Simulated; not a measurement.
Monolayer MoP$_{4}$Si$_{2}$ (MA2Z4 (prismatic core, outer Z over the empty site)-type, P-6m2 in the vacuum cell, 7 atoms) under equal strain ε along x and y, atoms relaxed, DFT-PBE with PAW potentials. Strained cells keep size and symmetry, so buckling is not allowed; words on stability below refer to the unstrained layer.

```
ε (%)  tension xx (N/m)  gap on the k-mesh (eV)
-----  ----------------  ----------------------
-4               -12.21                    0.89
-2                    ?                       ?
0                  0.00                    0.68
2                  5.07                    0.57
4                  9.49                    0.27
```

### Question
Fit the shown tensions and predict the withheld one.

### Answer
A parabola gives σ = -0.01 + 271.2ε + (-847)ε² N/m, whose slope estimates C11 + C12. At ε = -0.02 that is -5.77 N/m. The run itself gave -5.73 N/m.

### Question
Do the same for the gap, with a straight line.

### Answer
E_g = 0.64 + (-7.27)ε eV gives 0.79 eV. The run gave 0.83 eV.

The layer was typed in or built on a layer type; whether it exists free-standing was not checked. The PBE relaxation kept the symmetry of its start; whether a distortion lowers the energy is not shown. The run is not spin-polarised. Spin–orbit coupling is left out wherever it is not named.

Potentials: the later of the program's two PAW sets.
